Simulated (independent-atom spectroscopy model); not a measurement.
Simulated ion backscattering from a thin film (Rutherford cross sections with L'Ecuyer screening, mean atomic weights, no energy loss or resonances); ideal resolution, and atoms about as light as the ion give no peak. Conditions: 1 MeV ⁴He ions, scattering angle 160°.

Q: Which composition gives this spectrum?

| energy (keV) | relative intensity |
| --- | --- |
| 560 | 9.9 |
| 767 | 31.5 |
| 915 | 100.0 |

In this model the signal per atom, relative to the largest, is 0.0330 for the peak at 560, 0.158 for the peak at 767, 1.00 for the peak at 915.

A. LuAl₂Ni
B. Lu₃AlNi₈
C. LuAl₄Ni
D. LuAl₃Ni₂

A: D. Assignments: 560 Al, 767 Ni, 915 Lu. Intensity over signal per atom gives Al 9.9/0.0330 ≈ 300, Ni 31.5/0.158 ≈ 200, Lu 100.0/1.00 ≈ 100, in the ratio 3 : 2 : 1.
